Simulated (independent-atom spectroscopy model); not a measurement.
# Yb₂FeS₄: electron backscattering and penetration

Material: Yb₂FeS₄, density 5.533 g/cm³ (from a cell in the Crystallography Open Database). Monte Carlo simulation with 6000 electron tracks, free-atom Dirac elastic cross sections and the Joy-Luo stopping power; no straggling, secondaries or channelling.

Input settings:

```yaml
task: "sem"
elements: ["Yb", "Fe", "S"]
counts: [2, 1, 4]
density: 5.533   # g/cm^3
beam_energy: [10, 15, 50]   # keV
tilt: 60   # deg
```

Beam tilt 60° from the normal.

| beam (keV) | backscatter coefficient | mean exit energy / beam energy | depth holding 99 % of tracks (nm) | median deposition depth (nm) | radius holding 90 % of exits (nm) |
| --- | --- | --- | --- | --- | --- |
| 10 | 0.55 | 0.79 | 520 | 130 | 300 |
| 15 | 0.55 | 0.80 | 970 | 250 | 560 |
| 50 | 0.58 | 0.82 | 7000 | 1800 | 4000 |

Run: 1.8 s of CPU time on 1 thread of Intel(R) Xeon(R) Processor @ 2.60GHz (shared host), peak memory 0.87 GiB.
